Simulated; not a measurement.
Wires are cut from relaxed bulk SiC (F-43m, 10.34 Å³/atom, gap on the mesh 1.24 eV); atoms and period are relaxed, and energies count from that bulk. Caps count from half an H2 molecule.

Method: DFT PBEsol, scalar-relativistic, plane waves, PAW.

Cutoff 420 eV, Gaussian smearing of 0.05 eV, energies at zero smearing, symmetry of each start kept, no spin polarisation.

```tsv
start	atoms	k mesh	excess energy (eV per host atom)	line energy (eV/Å)	period (Å)	gap on the mesh (eV)	highest filled level or Fermi level under vacuum (eV)
[001] wire, 6 host atoms a period with H caps	16	1×1×8	-0.055	-0.072	4.568	5.35	6.61
[001] wire, 8 host atoms a period with H caps	20	1×1×8	-0.036	-0.064	4.543	5.43	-
[001] wire, 12 host atoms a period with H caps	26	1×1×8	-0.030	-0.082	4.439	4.26	6.08
```

Each run keeps its start's symmetry and one magnetic start, so lower states can exist.

Cost: 3 runs of about 13 core-minutes in all, on Arm Neoverse V2 (shared hosts).